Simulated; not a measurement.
AgI:
```
CELL_PARAMETERS angstrom
      4.65026     0.00000     0.00000
     -2.32513     4.02724     0.00000
      0.00000     0.00000     7.59545
ATOMIC_POSITIONS crystal
  Ag 0.33333 0.66667 0.00238
  Ag 0.66667 0.33333 0.50238
  I  0.33333 0.66667 0.37752
  I  0.66667 0.33333 0.87752
```

r²SCAN in a plane-wave PAW code gives a gap of 1.86 eV without spin–orbit coupling, maximum at Γ, minimum at Γ.

**Question.** What happens when spin–orbit coupling is switched on?

**Answer.** The gap decreases by 0.22 eV, to 1.64 eV; maximum at Γ, minimum at Γ.

**Question.** Give the electron effective mass with spin–orbit coupling.

**Answer.** 0.19, 0.20, 0.20 mₑ (principal values).

**Question.** Give the hole effective mass with spin–orbit coupling.

**Answer.** 0.33, 0.33, 1.4 mₑ (principal values).

Space group P6_3mc (wurtzite). The r²SCAN relaxation kept the symmetry of its start; of distortions, only those at the zone centre were tested. No spin polarisation was allowed.

Potentials: the earlier of the program's two PAW sets.
